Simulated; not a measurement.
GaN (zinc blende, space group No. 216) at seven volumes, r²SCAN in a plane-wave PAW code, scaled uniformly. One row is withheld.

```json
[
 {"V (Å³/atom)": "10.351", "P (GPa)": "22.70", "gap on the k-mesh (eV)": "2.80"},
 {"V (Å³/atom)": "10.692", "P (GPa)": "13.90", "gap on the k-mesh (eV)": "2.58"},
 {"V (Å³/atom)": "11.033", "P (GPa)": "6.40", "gap on the k-mesh (eV)": "2.37"},
 {"V (Å³/atom)": "11.374", "P (GPa)": "0.01", "gap on the k-mesh (eV)": "2.17"},
 {"V (Å³/atom)": "11.716", "P (GPa)": "-5.45", "gap on the k-mesh (eV)": "1.97"},
 {"V (Å³/atom)": "12.057", "P (GPa)": "?", "gap on the k-mesh (eV)": "?"},
 {"V (Å³/atom)": "12.398", "P (GPa)": "-14.04", "gap on the k-mesh (eV)": "1.59"}
]
```

Problem. Fit the shown pressures and predict the withheld one.

Solution. P = (3/2)B₀(x^(7/2) − x^(5/2))[1 + (3/4)(B′ − 4)(x − 1)] with x = (V₀/V)^(2/3). Least squares on the six rows gives V₀ = 11.375 Å³/atom, B₀ = 196 GPa, B′ = 4.32. At V = 12.057, x = 0.9619 and P = -10.07 GPa. The run itself gave -10.09 GPa.

Problem. Do the same for the gap.

Solution. A parabola in y = ln(V/V₀) gives E_g = 2.17 + (-6.7)y + (0)y² eV; at y = 0.0582 that is 1.78 eV. The run gave 1.78 eV.

Space group F-43m (zinc blende). Symmetry was held in the r²SCAN relaxation. Spin–orbit coupling is left out wherever it is not named.

Potentials: the later of the program's two PAW sets.
